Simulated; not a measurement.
## AcSb in the zincblende structure

The computed numbers are results of r²SCAN, scalar-relativistic (no spin polarisation) in a plane-wave PAW code at 600 eV, Γ-centred 6×6×6 mesh, 0.05 eV Gaussian smearing. The datasets are the program's generated set soft_2.

```
Ac Sb
1.0
     0.00000    3.76108    3.76108
     3.76108    0.00000    3.76108
     3.76108    3.76108    0.00000
Ac Sb
1 1
Direct
  0.00000 0.00000 0.00000
  0.25000 0.25000 0.25000
```

This is a trial structure made by placing the elements on a prototype's sites, so it needn't be the stable form.

The run above is the reference. The same cell was run again with other input settings; several of them aren't fit for production, so the rows show the settings' effect and aren't properties of the material.

```tsv
keys changed	outcome	ΔE (meV/atom)	P (GPa)	gap on the mesh (eV)	cell moment (μB)	largest force component (eV/Å)	SCF iterations	rough core-seconds	new warnings
none (reference)	converged	0.0	0.0	1.62	–	0.000	–	–	–
kpoints.mp_grid.grid: [6, 6, 6] → [9, 9, 9]; hamiltonian.pseudopotentials: {"kind": "nc"}	converged	–	-0.8	1.73	–	0.000	8	50	cutoff below recommended
scf.convergence.dr2_threshold: 1e-05; scf.occupations.method: "gaussian" → "fermi_dirac"; scf.occupations.width: 0.05 → 0.3; hamiltonian.pseudopotentials: {"kind": "nc", "accuracy": "standard"}	converged	–	-0.4	1.68	–	0.000	6	12	cutoff below recommended; force scf threshold loose; pbe made norm conserving files; stress scf threshold loose
scf.n_extra_bands: 2; kpoints.mp_grid.grid: [6, 6, 6] → [2, 2, 2]	converged	152.5	0.8	1.61	–	0.000	7	5	–
scf.mixing.algorithm: "anderson"; scf.mixing.beta: 0.05; hamiltonian.hubbard: {"sites": [{"species": "Ac", "l": "f", "u_eff": 6.0}], "double_counting": "fll"}	converged	–	1.2	1.51	–	0.000	14	20	–
scf.algorithm: "direct_min"; scf.mixing.preconditioner: "none"; basis.ecutwfc: 600 → "450 eV"	converged	6.8	0.0	1.62	–	0.000	8	30	cutoff below recommended
scf.eigensolver.kind: "davidson"	converged	0.0	0.0	1.62	–	0.000	8	20	–
```

ΔE is the energy with the smearing extrapolated to zero. It is left out where the change alters the Hamiltonian or the spin treatment. The varied runs start from atomic densities (corrected by the program's trained start where that serves), with the default search for lower states unless a row changes it.

**Question.** What happens with these changes: hamiltonian.hubbard: {"sites": [{"species": "Ac", "l": "f", "u_eff": 4.0}], "double_counting": "fll"}; basis.ecutwfc: 600 → "600 eV"?

**Answer.** outcome converged, P (GPa) 0.8, gap on the mesh (eV) 1.54, largest force component (eV/Å) 0.000, SCF iterations 7, rough core-seconds 15.

**Question.** What happens with these changes: scf.convergence.dr2_threshold: 1e-05; basis.xc_grid: 1?

**Answer.** outcome converged, ΔE (meV/atom) -0.2, P (GPa) 0.0, gap on the mesh (eV) 1.62, largest force component (eV/Å) 0.000, SCF iterations 6, rough core-seconds 14, new warnings force scf threshold loose; stress scf threshold loose.

Changing scf.eigensolver.kind only steers the path to self-consistency, so the energy stays within 0.5 meV/atom.

Other pseudopotential files need their own cutoff; where it is too low, pressure and moments show the cutoff and not the files.

1 further run (cut off, refused for memory, with changed atoms or starts, or in doubt) is left out.

Of the reference: Semilocal functionals underestimate band gaps, commonly by a third or more. Spin–orbit coupling, which matters for such heavy elements, is left out.

Hardware used for the timed runs behind this: 2 threads of Arm Neoverse V1. The hosts were shared, and the program was a development build.
